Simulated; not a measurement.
Co (fcc (Cu type)), relaxed with PBEsol (plane waves, PAW): a = 3.4679 Å, b = 3.4679 Å, c = 3.4679 Å, α = 90.00°, β = 90.00°, γ = 90.00°.

| Property | Result |
|---|---|
| B₀ by P(V) fit (GPa) | 245 |
| K_Hill (GPa) | 241 |
| G_Hill (GPa) | 116 |
| Θ_D (K) | 536 |
| spin order and moments (μB) | ferromagnetic; net 1.62 per atom; largest site about 1.7 |

The same phase is relaxed and computed with LDA in the same code. What are the cell and these values now?

a = b = c = 3.427 Å, α = β = γ = 90.00°.

* **B₀ by P(V) fit (GPa)**: 256
* **K_Hill (GPa)**: 258
* **G_Hill (GPa)**: 126
* **Θ_D (K)**: 553
* **spin order and moments (μB)**: ferromagnetic; net 1.56 per atom; largest site about 1.6

Spin orders computed, not proven ground states: Co, fcc (Cu type) with PBEsol ferromagnetic; Co, fcc (Cu type) with LDA ferromagnetic. Not the usual ambient phase: Co, fcc (Cu type). All cells were relaxed under the symmetry of their starts (and spin orders); stability against distortions was not tested throughout.

Potentials: the later of the program's two PAW sets.

The program is a plane-wave DFT code.
